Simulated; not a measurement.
SrZn$_{2}$Sb$_{2}$:
```cif
data_Sb2SrZn2
_chemical_formula_sum 'Sr1 Zn2 Sb2'
_space_group_name_H-M_alt 'P-3m1'
_space_group_IT_number 164
_space_group_name_Hall '-P 3 2"'
_cell_length_a 4.55542
_cell_length_b 4.55542
_cell_length_c 7.75592
_cell_angle_alpha 90.000
_cell_angle_beta 90.000
_cell_angle_gamma 120.000
loop_
_atom_site_label
_atom_site_type_symbol
_atom_site_symmetry_multiplicity
_atom_site_Wyckoff_symbol
_atom_site_fract_x
_atom_site_fract_y
_atom_site_fract_z
_atom_site_occupancy
Sr1 Sr 1 a 0.00000 0.00000 0.00000 1
Zn1 Zn 2 d 0.66667 0.33333 0.36550 1
Sb1 Sb 2 d 0.33333 0.66667 0.27047 1
```

Relaxed with PBE.

### Question
Which orbitals make up the states near the Fermi level in plane-wave PAW PBE?

### Answer
Within 0.5 eV of the Fermi level: Sb 5p 68 %, Zn 4s 15 %, outside the projected shells 11 %. Projections are on Löwdin-orthogonalised atomic valence shells; empty p or d shells of many metals are not among them.

### Question
Tabulate the density of states.

### Answer
States/eV per cell of 5 atoms, in 0.25 eV bins, energy from the Fermi level.

| E (eV) | total | Zn 3d | Sb 5p | Zn 4s |
|---|---|---|---|---|
| -7.85 | 0.00 | 0.00 | 0.00 | 0.00 |
| -7.60 | 0.00 | 0.00 | 0.00 | 0.00 |
| -7.35 | 56.00 | 54.85 | 0.82 | 0.19 |
| -7.10 | 20.37 | 19.34 | 0.18 | 0.15 |
| -6.85 | 3.63 | 3.06 | 0.03 | 0.02 |
| -6.60 | 0.00 | 0.00 | 0.00 | 0.00 |
| -6.35 | 0.00 | 0.00 | 0.00 | 0.00 |
| -6.10 | 0.00 | 0.00 | 0.00 | 0.00 |
| -5.85 | 0.00 | 0.00 | 0.00 | 0.00 |
| -5.60 | 0.00 | 0.00 | 0.00 | 0.00 |
| -5.35 | 0.00 | 0.00 | 0.00 | 0.00 |
| -5.10 | 1.99 | 0.04 | 1.10 | 0.76 |
| -4.85 | 2.92 | 0.09 | 1.53 | 1.08 |
| -4.60 | 2.93 | 0.12 | 1.52 | 0.91 |
| -4.35 | 2.61 | 0.09 | 1.41 | 0.67 |
| -4.10 | 2.39 | 0.07 | 1.34 | 0.52 |
| -3.85 | 1.17 | 0.03 | 0.67 | 0.25 |
| -3.60 | 0.69 | 0.01 | 0.45 | 0.13 |
| -3.35 | 0.86 | 0.01 | 0.64 | 0.11 |
| -3.10 | 1.19 | 0.02 | 0.91 | 0.10 |
| -2.85 | 1.93 | 0.03 | 1.50 | 0.10 |
| -2.60 | 2.79 | 0.04 | 2.29 | 0.10 |
| -2.35 | 4.80 | 0.07 | 4.06 | 0.11 |
| -2.10 | 2.68 | 0.05 | 2.25 | 0.07 |
| -1.85 | 3.46 | 0.07 | 2.88 | 0.07 |
| -1.60 | 3.34 | 0.07 | 2.81 | 0.06 |
| -1.35 | 4.47 | 0.09 | 3.82 | 0.06 |
| -1.10 | 3.71 | 0.08 | 3.21 | 0.03 |
| -0.85 | 1.97 | 0.04 | 1.71 | 0.01 |
| -0.60 | 1.24 | 0.03 | 1.07 | 0.01 |
| -0.35 | 0.64 | 0.01 | 0.55 | 0.02 |
| -0.10 | 0.24 | 0.01 | 0.20 | 0.02 |
| 0.15 | 0.12 | 0.00 | 0.04 | 0.06 |
| 0.40 | 0.32 | 0.00 | 0.08 | 0.14 |
| 0.65 | 0.83 | 0.00 | 0.19 | 0.31 |
| 0.90 | 1.92 | 0.01 | 0.44 | 0.68 |
| 1.15 | 2.44 | 0.01 | 0.48 | 0.75 |
| 1.40 | 2.34 | 0.00 | 0.38 | 0.52 |
| 1.65 | 3.41 | 0.01 | 0.51 | 0.65 |
| 1.90 | 3.60 | 0.01 | 0.54 | 0.62 |
| 2.15 | 3.28 | 0.01 | 0.51 | 0.58 |
| 2.40 | 4.09 | 0.01 | 0.67 | 0.74 |
| 2.65 | 3.31 | 0.00 | 0.35 | 0.36 |
| 2.90 | 3.25 | 0.00 | 0.25 | 0.21 |
| 3.15 | 4.10 | 0.00 | 0.31 | 0.25 |
| 3.40 | 4.03 | 0.00 | 0.26 | 0.20 |
| 3.65 | 5.02 | 0.00 | 0.33 | 0.22 |
| 3.90 | 4.51 | 0.00 | 0.27 | 0.14 |
| 4.15 | 3.96 | 0.00 | 0.24 | 0.14 |

The first step of the workflow began from a Materials Project structure, measured or hypothetical; the Crystallography Open Database files this formula in space group No. 164, but the cells were not matched. Its standing as an ambient phase is unchecked. The PBE relaxation kept the symmetry of its start; its stability against distortions is not shown here. A small band overlap can be real or an error of a semilocal functional. Spin–orbit coupling is left out wherever it is not named.

Potentials: the later of the program's two PAW sets.
